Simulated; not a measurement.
AgI:
```
AgI
1.0
    4.65065     0.00000     0.00000
   -2.32532     4.02758     0.00000
    0.00000     0.00000     7.59731
I Ag
2 2
Direct
  0.33333   0.66667   0.00255
  0.66667   0.33333   0.50255
  0.33333   0.66667   0.62745
  0.66667   0.33333   0.12745
```

x, y and z are the axes in which the lattice vectors are written.

Give the high-frequency dielectric tensor and the Born effective charge tensors of the independent atoms from DFPT, the unnamed program at the r²SCAN level (PAW).


ε∞:
```
4.56  0.00  0.00
0.00  4.56  0.00
0.00  0.00  4.64
```
Z* of atom 1 (I), rows: field, columns: displacement, in e:
```
-1.20   0.00   0.00
 0.00  -1.20   0.00
 0.00   0.00  -1.24
```
Z* of atom 3 (Ag), rows: field, columns: displacement, in e:
```
1.20  0.00  0.00
0.00  1.20  0.00
0.00  0.00  1.24
```

Static charges for comparison (Bader): I1 -0.35, Ag3 +0.35 e. Born charges measure polarisation by displacement and can exceed these by far.

Space group P6_3mc (wurtzite). Symmetry was held in the r²SCAN relaxation. The run is not spin-polarised. Scalar-relativistic: spin–orbit coupling is off unless named, which matters more the heavier the elements.

Potentials: the later of the program's two PAW sets.
